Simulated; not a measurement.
HfO$_{2}$:
```
HfO2
1.0
    3.53706     0.00000     0.00000
    0.00000     3.53706     0.00000
    0.00000     0.00000     5.10232
Hf O
2 4
Direct
  0.00000   0.00000   0.00000
  0.50000   0.50000   0.50000
  0.00000   0.50000   0.20369
  0.00000   0.50000   0.70369
  0.50000   0.00000   0.29631
  0.50000   0.00000   0.79631
```

x, y and z are the axes in which the lattice vectors are written.

**Question.** Give the high-frequency dielectric tensor and the Born effective charge tensors of the independent atoms from DFPT, DFT-LDA with PAW potentials.

**Answer.** 
ε∞:
```
5.37  0.00  0.00
0.00  5.37  0.00
0.00  0.00  4.90
```
Z* of atom 1 (Hf), rows: field, columns: displacement, in e:
```
5.56  0.00  0.00
0.00  5.56  0.00
0.00  0.00  4.92
```
Z* of atom 3 (O), rows: field, columns: displacement, in e:
```
-2.16   0.00   0.00
 0.00  -3.41   0.00
 0.00   0.00  -2.46
```

Space group P4_2/nmc. This is a known high-temperature phase of the composition, computed here at zero pressure and temperature. The LDA relaxation kept the symmetry of its start; phonons on a q-mesh show no instability. No spin polarisation was allowed. Scalar-relativistic: spin–orbit coupling is off unless named, which matters more the heavier the elements.

Potentials: the later of the program's two PAW sets.
